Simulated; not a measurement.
## MgAlH4O2F5: ¹⁷O NMR of the central transition

Cell: a computed structure from the Materials Project (it need not be an observed phase), atoms as given.

```cif
data_MgAlH4O2F5
_symmetry_space_group_name_H-M 'Imma'
_symmetry_Int_Tables_number 74
_cell_length_a 7.1967
_cell_length_b 10.4151
_cell_length_c 6.6270
_cell_angle_alpha 90.000
_cell_angle_beta 90.000
_cell_angle_gamma 90.000
loop_
_atom_site_label
_atom_site_type_symbol
_atom_site_symmetry_multiplicity
_atom_site_Wyckoff_symbol
_atom_site_fract_x
_atom_site_fract_y
_atom_site_fract_z
Mg Mg 4 a 0.0000 0.5000 0.0000
Al Al 4 d 0.2500 0.2500 0.7500
H H 16 j 0.1081 0.9036 0.6245
O O 8 h 0.5000 0.0769 0.2095
F17 F 16 j 0.7062 0.3740 0.5621
F18 F 4 e 0.5000 0.2500 0.8209
```

One atom of each set is listed; the run and its k-mesh use a cell of 26 atoms with edges of 7.14, 7.14, 7.14 Å.

Method: Kohn–Sham DFT, r2SCAN, plane waves and PAW, scalar-relativistic, 500 eV cutoff, Γ-centred 5×5×5 k-points, Fermi–Dirac smearing 0.02 eV.

¹⁷O has I = 5/2 and Q = -25.58 mb (Pyykkö 2018); at 23.5 T its Larmor frequency is ν₀ = 135.7 MHz. Only the quadrupole interaction is simulated: positions count from each site's isotropic chemical shift, and J coupling is left out, as are shift anisotropy and dipolar coupling, which fast spinning averages.

Simulated pattern of one O site (fast magic-angle spinning, Gaussian broadening 0.3 kHz):

| offset (kHz) | height |
| --- | --- |
| -12.40 | 0 |
| -12.07 | 0 |
| -11.74 | 4 |
| -11.41 | 8 |
| -11.08 | 8 |
| -10.74 | 8 |
| -10.41 | 9 |
| -10.08 | 12 |
| -9.75 | 21 |
| -9.42 | 24 |
| -9.08 | 25 |
| -8.75 | 26 |
| -8.42 | 27 |
| -8.09 | 29 |
| -7.76 | 31 |
| -7.42 | 33 |
| -7.09 | 37 |
| -6.76 | 43 |
| -6.43 | 87 |
| -6.09 | 100 |
| -5.76 | 77 |
| -5.43 | 71 |
| -5.10 | 70 |
| -4.77 | 73 |
| -4.43 | 86 |
| -4.10 | 88 |
| -3.77 | 68 |
| -3.44 | 59 |
| -3.11 | 53 |
| -2.77 | 49 |
| -2.44 | 45 |
| -2.11 | 43 |
| -1.78 | 40 |
| -1.44 | 38 |
| -1.11 | 36 |
| -0.78 | 35 |
| -0.45 | 32 |
| -0.12 | 10 |
| 0.22 | 0 |
| 0.55 | 0 |

Problem. Which |C_Q| and η does the pattern imply?

Solution. The pattern spans 11.5 kHz before broadening and its centre of gravity is at -5.00 kHz, which fixes P_Q; the places of the horns and steps fix η. That gives P_Q = 10.6 MHz, |C_Q| = 9.97 MHz and η = 0.64. The sign of C_Q can't be read from the pattern.

At O V_zz stands upright on the plane through its three neighbours (within 1°).

At this cell the principal stresses reach 5 GPa in size with r2SCAN, which can matter for small gradients. The largest force is 0.5 eV/Å, so the atoms aren't at the calculated equilibrium and relaxing them would move these values.

Hardware: 1 thread of Arm Neoverse V2 (aarch64; 28 cores open to the job, memory cap 2.5 GiB, no GPU), a shared host with a load of 0.7 a core. Wall time 1.8 min, CPU time 1.8 min, peak memory 1.4 GiB.
